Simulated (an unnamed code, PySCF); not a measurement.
# What different calculations give for H2O2Zn (SMILES [OH][Zn][OH])

```tsv
quantity	value	level	conditions
highest occupied level	-12.43 eV	HF/def2-TZVPD, PySCF	[1]
highest occupied level	-6.58 eV	PBE/def2-TZVPD, PySCF	[1]
highest occupied level	-11.07 eV	ωB97X/def2-TZVPD, PySCF	[2]
orbital gap	13.17 eV	HF/def2-TZVPD, PySCF	[1]
orbital gap	4.43 eV	PBE/def2-TZVPD, PySCF	[1]
orbital gap	11.72 eV	ωB97X/def2-TZVPD, PySCF	[2]
atomisation energy De	1515.2 kJ/mol	RI-MP2/CBS(def2-TZVPPD,def2-QZVPPD)+[CCSD(T)-MP2]/def2-TZVPPD, the unnamed code	[3]
```

[1] gas phase, geometry TPSSh-D3(BJ)/def2-TZVP, planar (C2v) and not an energy minimum. [2] gas phase, geometry PBE0-D3(BJ)/def2-TZVP, twisted out of plane (C2). [3] geometry B3LYP-D3(BJ)/def2-TZVP (unnamed code). Frozen core, no spin-orbit coupling.

Read each number with its level of theory.
